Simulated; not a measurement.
CoW:
```
CELL_PARAMETERS angstrom
      0.00000     2.41783     2.41783
      2.41783     0.00000     2.41783
      2.41783     2.41783     0.00000
ATOMIC_POSITIONS crystal
  Co 0.00000 0.00000 0.00000
  W  0.50000 0.50000 0.50000
```
The run is spin-polarised and weakly ferromagnetic, with 0.14 μB per cell (15×15×15 k-points, Gaussian smearing of 0.1 eV).

Relaxed with r²SCAN. Special points in fractions of this cell's reciprocal vectors: Γ (0.000, 0.000, 0.000); X (0.500, 0.000, 0.500); U (0.625, 0.250, 0.625); K (0.375, 0.375, 0.750); L (0.500, 0.500, 0.500); W (0.500, 0.250, 0.750).

### Question
List the band energies nearest the Fermi level at these points for plane-wave PAW r²SCAN.

### Answer
In eV from the Fermi level; about four levels below and three above (degenerate sets whole), none deeper than 8.9 eV; points with the same levels are listed once.

| k | below | above |
|---|---|---|
| Γ ↑ | -4.77 -4.77 -4.33 -4.33 -4.33 | 1.80 1.80 1.80 |
| X ↑ | -3.36 -1.61 -1.61 -1.40 | 1.46 2.08 2.08 |
| U ↑ | -3.33 -3.27 -1.85 -0.56 | 0.24 0.70 1.71 |
| L ↑ | -2.18 -2.18 -1.81 -1.81 -0.46 | 1.31 1.31 3.25 |
| W ↑ | -3.69 -2.03 -1.60 -1.60 | 0.13 0.13 2.06 |
| Γ ↓ | -4.73 -4.73 -4.23 -4.23 -4.23 | 1.92 1.92 1.92 |
| X ↓ | -3.29 -1.41 -1.41 -1.38 | 1.61 2.10 2.10 |
| U ↓ | -3.27 -3.19 -1.66 -0.42 | 0.37 0.73 1.73 |
| L ↓ | -2.17 -2.17 -1.65 -1.65 -0.32 | 1.32 1.32 3.27 |
| W ↓ | -3.62 -1.96 -1.59 -1.40 | 0.27 0.27 2.08 |

Space group Fm-3m (rock salt). The start of the workflow was typed in or built on a structure type; neither database checked (COD, Materials Project) lists it. Its standing as an ambient phase is unchecked. The cell was relaxed with r²SCAN under the symmetry of its start; its stability against distortions is not shown here. Magnetic state: ferromagnetic, not a proven ground state. The small moment hangs on mesh and smearing (0.29 μB per cell at 12×12×12 k-points and 0.05 eV), so the splitting between ↑ and ↓ levels is not converged. Its formation energy is positive at this level, so the cell may be metastable or incomplete. Other orbital occupations within this spin state were not tried. Scalar-relativistic: spin–orbit coupling is off unless named, which matters more the heavier the elements.

Potentials: the later of the program's two PAW sets.
